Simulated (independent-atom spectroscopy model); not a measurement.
Calculated for a thin film: kinematic factor at the mean atomic weight, Rutherford cross section in the laboratory frame with L'Ecuyer screening, area = atoms × cross section. Energy loss, isotope splitting and nuclear resonances are left out, resolution is ideal, and atoms about as light as the ion give no peak. Conditions: 2 MeV ⁴He ions, scattering angle 160°.

Q: Which composition gives this spectrum?

```
energy (keV)  relative intensity
         639                0.95
        1836               100.0
```

In this model the signal per atom, relative to the largest, is 0.00795 for the peak at 639, 1.00 for the peak at 1836.

A. Ta₂N
B. Ta₅N₆
C. Ta₃N₅
D. Ta₃N₂

A: B. Assignments: 639 N, 1836 Ta. Intensity over signal per atom gives N 0.95/0.00795 ≈ 120, Ta 100.0/1.00 ≈ 100, in the ratio 6 : 5.
